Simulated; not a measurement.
With PBE (plane waves, PAW), Mg in the dhcp (α-La type) structure (P6_3/mmc) relaxes to a = 3.210 Å, c = 10.317 Å. Mg on 2a has 12 nearest neighbours from 3.18 Å (cuboctahedral); Mg on 2c has 12 nearest neighbours from 3.18 Å (anticuboctahedral).

Electronic character: metallic (no gap).

The workflow started from a Materials Project entry (that database holds measured and hypothetical structures alike). Its sites differ from those of the usual phase in this space group: another stacking or structure type. The PBE relaxation kept the symmetry of its start; whether a distortion lowers the energy is not shown. Axis ratios of metals converge slowly with the k-mesh, so a and c are less sure than the volume.

Potentials: the later of the program's two PAW sets.
